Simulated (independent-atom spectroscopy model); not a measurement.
## Li₂MnN₂: calculated X-ray and electron spectroscopy data

Density 3.738 g/cm³ (from a DFT-relaxed cell); formula mass 96.8 g/mol; mass fractions Li 14.3 %, Mn 56.7 %, N 28.9 %.

**X-ray optical constants.** With n = 1 − δ + iβ, δ and β are computed by summing Henke factors over the formula unit; they are rough near edges. The attenuation length counts photoabsorption alone, and no critical angle is given where β exceeds 0.3 δ.

```
hν (eV)          δ          β  attenuation length (μm)  critical angle (°)
   77.9  6.243e-02  3.871e-02                   0.0327                   –
    191  1.334e-02  3.777e-03                    0.137                9.36
  392.4  2.836e-03  4.344e-04                    0.579                4.32
  524.9  1.820e-03  5.068e-04                    0.371                3.46
 1486.7  3.294e-04  5.075e-05                     1.31                1.47
   2180  1.531e-04  1.258e-05                     3.60                1.00
  10000  7.243e-06  3.214e-07                     30.7               0.218
12398.4  4.731e-06  1.438e-07                     55.4               0.176
17479.3  2.379e-06  3.863e-08                      146               0.125
22162.9  1.477e-06  1.534e-08                      290              0.0985
```

The total electron density is 1.05 per Å³.

**Photoelectron survey.** Peak areas are calculated for a homogeneous solid (computed cross sections, dipole angular factors, TPP-2M paths, tabulated binding energies of the elements, no chemical shifts). The TPP-2M gap parameter is set to 0, which shortens the paths if the solid is an insulator. At this photon energy non-dipole terms are ignored and TPP-2M is extrapolated. Listed are full shells bound by more than 14 eV, with kinetic energy above 150 eV and area above 1 % of the strongest (a doublet is listed only if both partners pass the cuts on binding and kinetic energy, and then whole if its stronger partner passes 1 %); Auger lines and the 2s levels of N, O and F are left out, and shallow levels are bands in real solids.

Conditions: photon energy 2984.3 eV, 45° between source and analyser.

```
binding energy (eV)  assignment  relative intensity
               47.2       Mn 3p                21.4
               54.7       Li 1s                 1.1
               82.3       Mn 3s                14.6
              401.6        N 1s                39.7
              638.7    Mn 2p3/2               100.0
              649.9    Mn 2p1/2                52.4
              769.1       Mn 2s                81.2
```
